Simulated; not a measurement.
Starting cell, ZrSiS (space group P4/nmm):

```xyz
12
Lattice="6.9968 0.0000 0.0000 0.0000 3.4984 0.0000 0.0000 0.0000 7.9735" Properties=species:S:1:pos:R:3 pbc="T T T"
Zr     0.0000     1.7492     5.8095
Zr     3.4984     1.7492     5.8095
Zr     1.7492     0.0000     2.1641
Zr     5.2476     0.0000     2.1641
Si     0.0000     0.0000     0.0000
Si     3.4984     0.0000     0.0000
Si     1.7492     1.7492     0.0000
Si     5.2476     1.7492     0.0000
S      1.7492     0.0000     4.9459
S      5.2476     0.0000     4.9459
S      0.0000     1.7492     3.0277
S      3.4984     1.7492     3.0277
```

The atoms are displaced by Q × the pattern below (from a DFPT mode at X = (0.5, 0.0, 0.0), largest move 1; Q in Å), at fixed cell. It is one choice among 2 degenerate patterns. (q is in reciprocal vectors of the primitive cell; the cell shown is doubled to hold the pattern.)

```tsv
atom	x	y	z
Zr1	0.000	-0.011	0.000
Zr2	0.000	0.011	0.000
Zr3	0.000	-0.037	0.000
Zr4	0.000	0.037	0.000
Si5	0.000	0.059	0.000
Si6	0.000	-0.059	0.000
Si7	0.000	0.199	0.000
Si8	0.000	-0.199	0.000
S9	0.000	1.000	0.000
S10	0.000	-1.000	0.000
S11	0.000	0.296	0.000
S12	0.000	-0.296	0.000
```

Calculation: LDA (plane waves to 420 eV, PAW, scalar-relativistic). k mesh 7×13×6 (Γ-centred), Fermi-Dirac smearing 0.05 eV. With partly filled bands, energies and forces of such displacements shift with the k mesh and the smearing. The PAW data are the program's earlier set. ZrSiS is run without spin polarisation. ZrSiS was relaxed with its symmetry unable to fall.

At one point of the scan the forces (eV/Å) are:

```tsv
atom	Fx	Fy	Fz
Zr1	-0.007	0.068	0.354
Zr2	-0.007	-0.068	0.354
Zr3	0.007	0.232	-0.032
Zr4	0.007	-0.232	-0.032
Si5	0.021	-0.116	0.009
Si6	0.021	0.116	0.009
Si7	-0.021	-0.391	0.004
Si8	-0.021	0.391	0.004
S9	-0.023	-2.255	-0.322
S10	-0.023	2.255	-0.322
S11	0.023	-0.659	-0.013
S12	0.023	0.659	-0.013
```

Q: Which point is it?
(A) Q = 0.187 Å
(B) Q = 0.093 Å
(C) Q = 0.047 Å
(D) Q = 0.233 Å

A: D, Q = 0.233 Å

(For displaced atoms, the force is minus the slope of the energy, and its curvature is a force constant, which sets phonon frequencies.)
